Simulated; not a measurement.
Consider the following.

SnPd$_{3}$:
Space group Pm-3m (No. 221); a = b = c = 4.0016 Å, α = β = γ = 90.00°

```csv
atom,site,symmetry,x,y,z
Pd,3c,4/mm.m,0.0000,0.5000,0.5000
Sn,1a,m-3m,0.0000,0.0000,0.0000
```

This is the r²SCAN-relaxed structure.

### Question
All from DFT-r²SCAN with PAW potentials, unless another level is named. Give the Poisson's ratio.

### Answer
0.33.

### Question
What about the highest zone-centre frequency?

### Answer
198 cm^-1.

The workflow started from an entry of the Crystallography Open Database (COD), which files this formula under 2 space groups. Whether it is the stable phase at ambient conditions was not checked. The r²SCAN relaxation kept the symmetry of its start; of distortions, only those at the zone centre were tested. No spin polarisation was allowed. As this level gives no gap, phonon frequencies hold no LO–TO term and depend on the k-mesh and smearing (Fermi–Dirac, 0.1 eV here). Scalar-relativistic: spin–orbit coupling is off unless named, which matters more the heavier the elements.

Potentials: the later of the program's two PAW sets.
